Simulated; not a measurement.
One crystal and one scan (frozen-phonon scan) at two levels, LDA (plane waves to 420 eV, PAW, scalar-relativistic) and PBE (plane waves to 420 eV, PAW, scalar-relativistic), each from its own relaxed cell and on its own mesh. The cell shown is that of LDA.

Relaxed PtAs2 (space group Pa-3):

```xyz
12
Lattice="5.9435 0.0000 0.0000 0.0000 5.9435 0.0000 0.0000 0.0000 5.9435" Properties=species:S:1:pos:R:3 pbc="T T T"
As     2.2767     2.2767     2.2767
As     3.6668     3.6668     3.6668
As     0.6951     3.6668     5.2484
As     5.2484     2.2767     0.6951
As     5.2484     0.6951     3.6668
As     0.6951     5.2484     2.2767
As     3.6668     5.2484     0.6951
As     2.2767     0.6951     5.2484
Pt     0.0000     0.0000     0.0000
Pt     2.9717     0.0000     2.9717
Pt     2.9717     2.9717     0.0000
Pt     0.0000     2.9717     2.9717
```

The atoms are displaced by Q × the pattern below (from a DFPT mode at Γ, largest move 1; Q in Å), at fixed cell. It is one choice among 3 degenerate patterns.

| atom | x | y | z |
|---|---|---|---|
| As1 | -0.405 | -0.478 | 0.779 |
| As2 | -0.405 | -0.478 | 0.779 |
| As3 | -0.405 | -0.478 | -0.779 |
| As4 | -0.405 | -0.478 | -0.779 |
| As5 | -0.405 | 0.478 | -0.779 |
| As6 | -0.405 | 0.478 | -0.779 |
| As7 | -0.405 | 0.478 | 0.779 |
| As8 | -0.405 | 0.478 | 0.779 |
| Pt9 | 0.311 | 0.067 | 0.435 |
| Pt10 | 0.311 | 0.067 | -0.435 |
| Pt11 | 0.311 | -0.067 | -0.435 |
| Pt12 | 0.311 | -0.067 | 0.435 |

PtAs2 is run without spin polarisation. PtAs2 was relaxed with its symmetry unable to fall. Spin-orbit coupling is left out, though Pt is heavy. As the smearing reaches across the gap at some points, energies and forces of such displacements shift with the k mesh and the smearing. Percentages come from the unrounded values. Both scans cover Q from -0.280 to 0.280 Å.

Results of LDA:

| Item | Value |
|---|---|
| Lattice constant a (Å) | 5.943 |
| Energy at Q = 0.280 Å (meV/cell) | 7724 |
| Harmonic wavenumber from the curvature (finite differences) (cm⁻¹ (negative: imaginary)) | 241 |
| Space group of the distorted cell | Pca2_1 (No. 29), lowered from Pa-3 |
| Symmetry of the curve | even: the same for both signs |
| Shape of the curve | a single well with its minimum at or next to zero displacement |

Task: What does PBE give for the same quantities?

Result: 
```json
[
 {"quantity": "Lattice constant a (Å)", "PBE": "6.058", "LDA − PBE": "-0.115 (-1.9 %)"},
 {"quantity": "Energy at Q = 0.280 Å (meV/cell)", "PBE": "6370", "LDA − PBE": "+1354 (+21 %)"},
 {"quantity": "Harmonic wavenumber from the curvature (finite differences) (cm⁻¹ (negative: imaginary))", "PBE": "222", "LDA − PBE": "+19 (+8 %)"}
]
```

LDA gives the higher value for: energy at Q = 0.280 Å; harmonic wavenumber from the curvature. LDA gives the lower value for: lattice constant a. Both give the same space group of the distorted cell: Pca2_1 (No. 29), lowered from Pa-3. Neither level is exact: the differences show how much the result hangs on the functional.

(A displaced cell: forces are minus the slopes of the energy, force constants its curvatures, and phonons follow from these.)
